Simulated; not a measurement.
The relaxed structure here is a generated cell of Cu: the first start was made by placing the elements on the sites of a structure type, and the end was not matched to a known phase here, so it may be hypothetical. Known forms of Cu include space group No. 225.

One stationary structure of Cu. Space group Pm-3n (No. 223). Level of theory: PBE (plane waves to 420 eV, PAW, scalar-relativistic).

```xyz
8
Lattice="4.6139 0.0000 0.0000 0.0000 4.6139 0.0000 0.0000 0.0000 4.6139" Properties=species:S:1:pos:R:3 pbc="T T T"
Cu     1.1535     0.0000     2.3069
Cu     3.4604     0.0000     2.3069
Cu     0.0000     2.3069     1.1535
Cu     0.0000     2.3069     3.4604
Cu     2.3069     1.1535     0.0000
Cu     2.3069     3.4604     0.0000
Cu     0.0000     0.0000     0.0000
Cu     2.3069     2.3069     2.3069
```

| Quantity | Result |
|---|---|
| Volume per atom | 12.28 Å³ |
| Band gap | no gap (metallic) |
| Density of states at the Fermi level | about 0.28 states/eV/atom (0.05 eV Fermi–Dirac broadening, 10×10×10 k-mesh) |
| Shortest distances | Cu–Cu 2.31 Å |
| k-mesh | 10×10×10 |

No spin polarisation in the result.

The run could not lose the symmetry of its start: the end is stationary, and may be a saddle point rather than a minimum.

All atoms sit on sites fixed by symmetry, so only the cell could relax.
